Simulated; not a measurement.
Zr2Si (I4/mcm), relaxed with PBE (plane waves, PAW): a = b = 6.624 Å, c = 5.315 Å, α = β = γ = 90.00°.

- ΔH_f (eV/atom) = -0.79

Q: The same phase is relaxed and computed with r²SCAN in the same code. What are the cell and these values now?

A: a = b = 6.631 Å, c = 5.295 Å, α = β = γ = 90.00°.

ΔH_f (eV/atom): -0.84

Standing as an ambient phase not checked: Zr2Si, I4/mcm (Zr on 8h, Si on 4a). All cells were relaxed under the symmetry of their starts (and spin orders); stability against distortions was not tested throughout. Rows with no word on spin ran without spin polarisation. Spin–orbit coupling is left out wherever it is not named.

Potentials: the later of the program's two PAW sets.

The program is a plane-wave DFT code.

Formation energies count from the lowest solids of the elements computed at the same level, not from gases.
